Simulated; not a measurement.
A run. Input:

Input:
```yaml
crystal:
  lattice:
    - [0.0, 2.715, 2.715]
    - [2.715, 0.0, 2.715]
    - [2.715, 2.715, 0.0]
  atoms:
    - { symbol: Si, position: [0.0, 0.0, 0.0] }
    - { symbol: Si, position: [0.25, 0.25, 0.25] }
kpoints:
  mp_grid: { grid: [9, 9, 9] }
hamiltonian:
  xc: r2scan
  dispersion: d4
  pseudopotentials: { kind: paw }
scf:
  occupations: { method: gaussian, width: 0.01 }
relax:
  f_tol: 0.002
  max_steps: 60
  cell: { stress_tol: 0.008 }
output: { eigenvalues: true }
```

Output (shortened):

```
Pseudopotential: Si, paw, valence charge 4
Functional definition: r2SCAN
Crystal: 2 atoms, lattice volume = 40.026 Å³
Basis set: ecut = 500 eV, 965 PW (Γ), exchange–correlation on 120×120×120 points (64 copies of the dense FFT grid, shifted against one another)
Bands: 8, of which v1, the nominal top of the filled ones, is band 4 counted from 1 (3 counted from 0)
Symmetry: 48 space group operations
Space group: Fd-3m (ITA 227), of the structure as read, at distance tolerance 3.4e-5 Å
k-points: 35 of 729
SCF iter   1: F=—  HF=-1278.354168 eV  |F-HF|=—  |Δ(HF+E_count)|=         —  Δρ=3.15e-3  dr2=2.95e-3  dr2_τ=1.25e-2  ethr=1.77e-3  ⟨swp⟩=6.1  Hψ=2590  notcnv=0
preconditioner: auto → none
SCF iter   2: F=—  HF=-1278.369752 eV  |F-HF|=—  |Δ(HF+E_count)|=   1.56e-2  Δρ=1.85e-3  dr2=9.17e-4  dr2_τ=4.83e-6  ethr=3.69e-5  ⟨swp⟩=2.1  Hψ=845  notcnv=0
SCF iter   3: F=—  HF=-1278.369714 eV  |F-HF|=—  |Δ(HF+E_count)|=   3.72e-5  Δρ=2.49e-4  dr2=1.56e-5  dr2_τ=6.10e-7  ethr=1.15e-5  ⟨swp⟩=3.0  Hψ=506  notcnv=0
SCF iter   4: F=—  HF=-1278.369722 eV  |F-HF|=—  |Δ(HF+E_count)|=   7.94e-6  Δρ=4.75e-5  dr2=3.34e-7  dr2_τ=5.02e-9  ethr=1.95e-7  ⟨swp⟩=2.1  Hψ=421  notcnv=0
iter 5 did not close the SCF: its close was put off for the readings that it lacked (scf_convergence_deferred on its scf_iter line)
SCF iter   5: F=-1278.369723 eV  HF=-1278.369723 eV  |F-HF|=1.94e-8  |Δ(HF+E_count)|=   6.82e-7  Δρ=1.14e-5  dr2=2.68e-8  dr2_τ=2.59e-10  ethr=4.18e-9  ⟨swp⟩=2.0  Hψ=420  notcnv=0
SCF iter   6: F=-1278.369723 eV  HF=-1278.369723 eV  |F-HF|=1.40e-10  |Δ(HF+E_count)|=   2.20e-8  Δρ=1.06e-6  dr2=2.30e-10  dr2_τ=1.19e-12  ethr=3.35e-10  ⟨swp⟩=2.0  Hψ=994  notcnv=0
SCF 1 converged in 6 iterations: F = -1278.369723 eV  dr2 = 2.30e-10
relax step   1: F+E_penalty+E_count = -1278.36972312 eV  Δ(F+E_penalty+E_count) = +0.000e0 eV  max|allowed force component| = 2.776e-17 eV/Å  Δτ_max = 0.0000 Å  P = -0.055 GPa  Ω = 40.026 Å³  (6 SCF iters, dr2 threshold 1.00e-7 eV, accepted)
Crystal: 2 atoms, lattice volume = 40.008 Å³
iter 1 solved again at ethr=3.97e-9 eV; its pass at ethr=3.10e-3 eV (dr2=3.18e-7 eV) is discarded
SCF iter   1: F=—  HF=-1278.369727 eV  |F-HF|=—  |Δ(HF+E_count)|=         —  Δρ=2.32e-5  dr2=3.19e-7  dr2_τ=6.22e-8  ethr=3.97e-9  ⟨swp⟩=2.5  Hψ=2579  notcnv=0
preconditioner: auto → none
SCF iter   2: F=—  HF=-1278.369728 eV  |F-HF|=—  |Δ(HF+E_count)|=   5.95e-7  Δρ=1.18e-5  dr2=7.48e-8  dr2_τ=2.46e-10  ethr=3.97e-9  ⟨swp⟩=2.5  Hψ=422  notcnv=0
SCF iter   3: F=-1278.369728 eV  HF=-1278.369728 eV  |F-HF|=3.37e-10  |Δ(HF+E_count)|=   5.59e-9  Δρ=1.67e-6  dr2=1.59e-9  dr2_τ=1.10e-11  ethr=9.57e-11  ⟨swp⟩=3.0  Hψ=1125  notcnv=0
SCF 2 converged in 3 iterations: F = -1278.369728 eV  dr2 = 1.59e-9
relax step   2: F+E_penalty+E_count = -1278.36972773 eV  Δ(F+E_penalty+E_count) = -4.609e-6 eV  max|allowed force component| = 7.864e-17 eV/Å  Δτ_max = 0.0000 Å  P = -0.011 GPa  Ω = 40.008 Å³  energy of the carried Pulay correction = +8.865e-7 eV  (3 SCF …
Crystal: 2 atoms, lattice volume = 40.003 Å³
iter 1 solved again at ethr=1.56e-10 eV; its pass at ethr=3.10e-3 eV (dr2=1.25e-8 eV) is discarded
SCF iter   1: F=—  HF=-1278.369728 eV  |F-HF|=—  |Δ(HF+E_count)|=         —  Δρ=4.81e-6  dr2=1.25e-8  dr2_τ=4.01e-9  ethr=1.56e-10  ⟨swp⟩=2.6  Hψ=2616  notcnv=0
preconditioner: auto → none
SCF iter   2: F=—  HF=-1278.369728 eV  |F-HF|=—  |Δ(HF+E_count)|=   3.72e-8  Δρ=2.67e-6  dr2=3.45e-9  dr2_τ=1.16e-11  ethr=1.56e-10  ⟨swp⟩=2.1  Hψ=395  notcnv=0
SCF iter   3: F=-1278.369728 eV  HF=-1278.369728 eV  |F-HF|=2.25e-11  |Δ(HF+E_count)|=  3.71e-11  Δρ=4.88e-7  dr2=1.38e-10  dr2_τ=9.84e-13  ethr=4.08e-12  ⟨swp⟩=3.0  Hψ=1113  notcnv=0
SCF 3 converged in 3 iterations: F = -1278.369728 eV  dr2 = 1.38e-10
relax step   3: F+E_penalty+E_count = -1278.36972813 eV  Δ(F+E_penalty+E_count) = -3.976e-7 eV  max|allowed force component| = 2.313e-17 eV/Å  Δτ_max = 0.0000 Å  P =  0.000 GPa  Ω = 40.003 Å³  energy of the carried Pulay correction = +1.117e-6 eV  (3 SCF …
Crystal: 2 atoms, lattice volume = 40.003 Å³
iter 1 solved again at ethr=8.62e-8 eV; its pass at ethr=3.10e-3 eV (dr2=6.90e-6 eV) is discarded
SCF iter   1: F=—  HF=-1278.369729 eV  |F-HF|=—  |Δ(HF+E_count)|=         —  Δρ=6.94e-7  dr2=1.97e-10  dr2_τ=6.51e-12  ethr=8.62e-8  ⟨swp⟩=3.0  Hψ=3568  notcnv=0
preconditioner: auto → none
SCF iter   2: F=—  HF=-1278.369727 eV  |F-HF|=—  |Δ(HF+E_count)|=   2.15e-6  Δρ=1.89e-7  dr2=1.30e-11  dr2_τ=3.72e-13  ethr=2.46e-12  ⟨swp⟩=3.4  Hψ=531  notcnv=0
SCF iter   3: F=—  HF=-1278.369727 eV  |F-HF|=—  |Δ(HF+E_count)|=  1.27e-11  Δρ=5.10e-8  dr2=5.89e-13  dr2_τ=3.14e-14  ethr=1.63e-13 (applied; sched 1.00e-12)  ⟨swp⟩=2.0  Hψ=420  notcnv=0
SCF iter   4: F=-1278.369727 eV  HF=-1278.369727 eV  |F-HF|=9.09e-13  |Δ(HF+E_count)|=  2.27e-12  Δρ=7.42e-9  dr2=3.92e-15  dr2_τ=6.84e-16  ethr=1.00e-12  ⟨swp⟩=4.9  Hψ=922  notcnv=0
SCF 4 converged in 4 iterations: F = -1278.369727 eV  dr2 = 3.92e-15
relax step   4: F+E_penalty+E_count = -1278.36972686 eV  Δ(F+E_penalty+E_count) = +1.267e-6 eV  max|allowed force component| = 1.029e-16 eV/Å  Δτ_max = 0.0000 Å  P =  0.000 GPa  Ω = 40.003 Å³  stress off target by 1.33e-6 GPa  SCF on the basis re-selected at …
basis re-selected at this cell: Δ(F+E_penalty+E_count) = +1.267e-6 eV, ΔP = +0.000 GPa vs the last step
the relaxation is at rest under the 48 symmetry operations that the run kept from its start: a minimum is not shown …
SCF converged after 4 iterations
Stability not checked: this state was not tested for a lower state beside it, because too few of the mixer's solves of this state at the end of the SCF gave a …
Free energy (F): -1278.369727 eV
Harris-Foulkes:  -1278.369727 eV  (|F-HF|=9.09e-13)
Internal energy: -1278.369727 eV  (E = F + TS)
E sigma→0 (E₀):  -1278.369727 eV
Fermi energy:    6.550131 eV
--- Per-component energies (eV) ---
  E_band       = 6.927938
  E_kinetic    = 81.096089
  E_local      = -53.291115  (includes V_loc(G=0)·N_el)
  E_nonlocal   = 50.113682
  E_hartree    = 14.894173
  E_xc         = -103.141129
  E_vxc        = -99.662104  (∫ρ·V_xc dr)
  E_paw        = -1039.045853  (= ΣΔE_a)
  E_vpaw       = -5.014486  (= ΣTr[D̂ρ^β])
  E_aug_tail   = 0.000009  (compensation charges beyond the density's cutoff)
  E_vtau       = 3.897517  (kinetic-family band-sum trace: ∫τ·v_τ [+ j·A + Jᵃ·Aᵃ] dr)
  E_ewald      = -228.604135
  E_disp       = -0.238582  (pairwise vdW)
  E_core_change = -0.152866  (= ΣΔE_core)
  E_smearing   =  0.000000  (= −TS)
  E_closure    = 0.000000  (closes the sum)
  Σ components = -1278.369727   (vs F -1278.369727, Δ=0.00e0)
  [band-id]    e_kinetic+e_local+e_nonlocal+2·e_hartree+e_vxc+e_vpaw+e_augmentation_tail+e_vtau = 6.927938   (vs E_band 6.927938, Δ=-2.24e-8)
--- Forces (eV/Å), atoms counted from 1 ---
  atom   1  Si     0.00000000     0.00000000     0.00000000
  atom   2  Si     0.00000000     0.00000000     0.00000000
  max |Σ_I F_I| component: 2.08e-17 eV/Å
--- Stress (GPa, compression-positive) ---
       -0.000001       0.000000       0.000000
        0.000000      -0.000001       0.000000
        0.000000       0.000000      -0.000001
  P = ⅓ Tr σ =  0.0000 GPa ( 0.000 kbar)
--- Band table (eV; the first three rows and the last of 35) ---
  k-point 0: bands = ["-6.3777", "6.1654", "6.1654", "6.1654", "8.9082", "8.9082", "8.9082", "10.1560"]
  k-point 1: bands = ["-6.2075", "4.7891", "5.9132", "5.9132", "8.9881", "9.2799", "9.2799", "11.2131"]
  k-point 2: bands = ["-5.7074", "2.6171", "5.4616", "5.4616", "8.6263", "9.8418", "9.8418", "13.2397"]
  k-point 34: bands = ["-2.4620", "-1.2355", "1.9193", "2.5861", "10.3317", "10.4119", "11.1997", "13.0139"]
--- Relaxed structure (3 steps of the walk, 3 accepted, 1 SCFs on fresh bases) ---
  F+E_penalty+E_count = -1278.36972686 eV   max|allowed force component| = 1.029e-16 eV/Å   (the final SCF, on the basis selected at the relaxed cell)
  cell:  # Å, volume = 40.0032 Å³
    - [0.0, 2.714490954067196, 2.714490954067196]
    - [2.714490954067196, 0.0, 2.714490954067196]
    - [2.714490954067196, 2.714490954067196, 0.0]
  atoms:
    - { symbol: Si, position: [0.0, 0.0, 0.0] }
    - { symbol: Si, position: [0.25000000000000006, 0.25000000000000006, 0.25000000000000006] }
```

Cost: very roughly 10 core-seconds on shared cores.

The cell was relaxed with r²SCAN+D4 under the symmetry of its start.

Potentials: the later of the program's two PAW sets.

The program is a plane-wave DFT code.
